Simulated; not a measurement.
TaGaO₄: Electrostatic potentials at the O nuclei

Cell: a computed structure from the Materials Project (it need not be an observed phase), atoms as given.

```cif
data_TaGaO4
_symmetry_space_group_name_H-M 'Pna2_1'
_symmetry_Int_Tables_number 33
_cell_length_a 5.6410
_cell_length_b 9.3757
_cell_length_c 5.0037
_cell_angle_alpha 90.000
_cell_angle_beta 90.000
_cell_angle_gamma 90.000
loop_
_atom_site_label
_atom_site_type_symbol
_atom_site_symmetry_multiplicity
_atom_site_Wyckoff_symbol
_atom_site_fract_x
_atom_site_fract_y
_atom_site_fract_z
Ta Ta 4 a 0.5804 0.6273 0.7627
Ga Ga 4 a 0.4349 0.8798 0.2453
O9 O 4 a 0.6452 0.7405 0.0754
O10 O 4 a 0.8762 0.7372 0.5757
O13 O 4 a 0.1375 0.9916 0.4233
O14 O 4 a 0.3585 0.9868 0.9176
```

One atom of each set is listed.

Method: Kohn–Sham DFT, PBE, plane waves and PAW, scalar-relativistic, 420 eV cutoff, Γ-centred 4×3×5 k-points, Fermi–Dirac smearing 0.02 eV.

The potential at a nucleus is that of all electrons and the other nuclei. A higher potential binds the core electrons more strongly, so differences between sites of one element are the initial-state part of core-level shifts.

Question: Rank the O sites by the potential at the nucleus, lowest first, and give each against the lowest.
A. O10: 2 Ta at 1.95–2.17 Å, 1 Ga at 2.01 Å; also 1 Ga at 3.27 Å
B. O13: 2 Ta at 1.94–2.06 Å, 1 Ga at 2.17 Å; also 1 Ga at 3.14 Å
C. O9: 1 Ta at 1.93 Å, 2 Ga at 1.96–2.16 Å; also 1 Ta at 3.16 Å
D. O14: 2 Ga at 1.92–1.97 Å, 1 Ta at 2.05 Å; also 1 Ta at 3.29 Å

Answer: D (0.00 V), C (0.18 V), A (0.32 V), B (0.41 V).

Cost: the run behind this (24 atoms in its input) took 87 s (wall time) on one thread of Arm Neoverse V2. Command: `dft run input.yaml --threads 1 --pin off --max-ram 2560MiB --backend cpu --events-out ev --progress --plain --runs-dir out`. The host was shared, so the time is rough. The program was a development build.
